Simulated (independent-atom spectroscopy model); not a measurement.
## NbZn₃Ga₃: ion backscattering

Material: NbZn₃Ga₃, density 7.039 g/cm³ (from a DFT-relaxed cell). Calculated for a thin film: kinematic factor at the mean atomic weight, Rutherford cross section in the laboratory frame with L'Ecuyer screening, area = atoms × cross section. Energy loss, isotope splitting and nuclear resonances are left out, resolution is ideal, and atoms about as light as the ion give no peak.

Input settings:

```yaml
task: "rbs"
elements: ["Nb", "Zn", "Ga"]
counts: [1, 3, 3]
density: 7.039   # g/cm^3
ion: "Li"
ion_energy: 2.0   # MeV
scattering_angle: 160   # deg
```

Conditions: 2 MeV ⁷Li ions, scattering angle 160°.

```tsv
energy (keV)	assignment	relative intensity	kinematic factor	cross section (b/sr)
1317	Zn	93.4	0.6584	2.71
1352	Ga	100.0	0.6759	2.90
1491	Nb	58.6	0.7456	5.10
```

Question: How do the shares of the listed intensity compare with the atomic fractions?

Answer: Ga: 39.7 % of the intensity, 42.9 % of the atoms; Zn: 37.1 % of the intensity, 42.9 % of the atoms; Nb: 23.3 % of the intensity, 14.3 % of the atoms. The Rutherford cross section grows roughly as Z².
